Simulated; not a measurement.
RbGdSe2 in space group R-3m (No. 166; Se on 6c, Gd on 3b, Rb on 3a) at seven volumes, plane-wave PAW PBE, shape and atoms relaxed at each. One row is withheld.

```csv
V (Å³/atom),P (GPa),gap on the k-mesh (eV)
29.014,3.97,1.38
29.970,2.42,1.35
30.927,1.11,1.32
31.883,0.00,1.28
32.840,?,?
33.796,-1.73,1.22
34.753,-2.40,1.19
```

**Question.** Fit the shown pressures and predict the withheld one.

**Answer.** P = (3/2)B₀(x^(7/2) − x^(5/2))[1 + (3/4)(B′ − 4)(x − 1)] with x = (V₀/V)^(2/3). Least squares on the six rows gives V₀ = 31.884 Å³/atom, B₀ = 33.9 GPa, B′ = 4.57. At V = 32.840, x = 0.9805 and P = -0.94 GPa. The run itself gave -0.94 GPa.

**Question.** Do the same for the gap.

**Answer.** A parabola in y = ln(V/V₀) gives E_g = 1.28 + (-1.1)y + (0)y² eV; at y = 0.0295 that is 1.25 eV. The run gave 1.25 eV.

The workflow started from an entry of the Crystallography Open Database (COD, 153 K). Its standing as an ambient phase is unchecked. The PBE relaxation kept the symmetry of its start; whether a distortion lowers the energy is not shown. Magnetic state: ferromagnetic, which is not the lowest order found. Of three antiferromagnetic orders tried near the equilibrium volume on coarse meshes, two lay about 1 meV/atom lower, with gaps of 1.49 eV against 1.29 eV for the ferromagnet, so the gaps above hold for ferromagnetic order only. Caveat: open 4f shells can settle in a state that is not the lowest. No Hubbard U is applied. Scalar-relativistic: spin–orbit coupling is off unless named, which matters more the heavier the elements.

Potentials: the later of the program's two PAW sets.
